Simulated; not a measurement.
With the unnamed program at the PBEsol level (PAW), Ti$_{2}$AlN in the hexagonal phase (P6_3/mmc; Ti on 4f, Al on 2d, N on 2a) relaxes to a = 2.966 Å, c = 13.523 Å. N has 6 nearest neighbours from 2.06 Å (octahedral). Its formation energy from the elements is -1.28 eV/atom, with no fitted shifts.

Electronic character: metallic (no gap).

An equation-of-state fit gives a bulk modulus of 164 GPa. The relaxed-ion elastic constants in GPa are C11 = 328, C12 = 74.7, C13 = 93.3, C33 = 306, C44 = 136. The elastic constants imply a Debye temperature near 749 K. The highest mode at Γ lies at 617 cm^-1.

The first step of the workflow began from a Materials Project structure, measured or hypothetical; the Crystallography Open Database copy checked does not list it. Its standing as an ambient phase is unchecked. Symmetry was held in the PBEsol relaxation; of distortions, only those at the zone centre were tested. No spin polarisation was allowed. As this level gives no gap, shear constants depend on the k-mesh and smearing (Fermi–Dirac, 0.1 eV here). As this level gives no gap, phonon frequencies hold no LO–TO term and depend on the k-mesh and smearing (Fermi–Dirac, 0.1 eV here). The references are the lowest solids computed at this level, not always the standard phases (solids in place of the gases).

Potentials: the later of the program's two PAW sets.
